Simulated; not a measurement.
According to the unnamed program at the r²SCAN level (PAW), BaNbHO₂ in the tetragonal phase (P4/mmm; Ba on 1d, Nb on 1a, O on 2f, H on 1b) relaxes to a = 4.138 Å, c = 3.959 Å. Ba has 12 nearest neighbours from 2.86 Å (cuboctahedral); Nb has 6 nearest neighbours from 1.98 Å (octahedral). Against the elements it lies at -2.07 eV/atom, with no fitted shifts.

Electronic character: metallic (no gap). Gap from r²SCAN with spin–orbit coupling: none (metallic). The magnetic state found is non-magnetic (starting moments vanished).

The bulk modulus is 131 GPa. Bader charges are Ba +1.45, Nb +1.91, O -1.36, H -0.64 e.

The start of the workflow was typed in or built on a structure type; neither database checked (COD, Materials Project) lists it. Whether it is the stable phase at ambient conditions was not checked. The r²SCAN relaxation kept the symmetry of its start; whether a distortion lowers the energy is not shown. The workflow began spin-polarised and lost its moments. The cell computed holds one magnetic atom, so no antiferromagnetic order was within reach. The references are the lowest solids computed at this level, not always the standard phases (solids in place of the gases). Spin–orbit coupling is left out wherever it is not named.

Potentials: the earlier of the program's two PAW sets. The files were generated under PBE; for other functionals the program regenerates the frozen cores, and for LDA and PBEsol the local potential too.
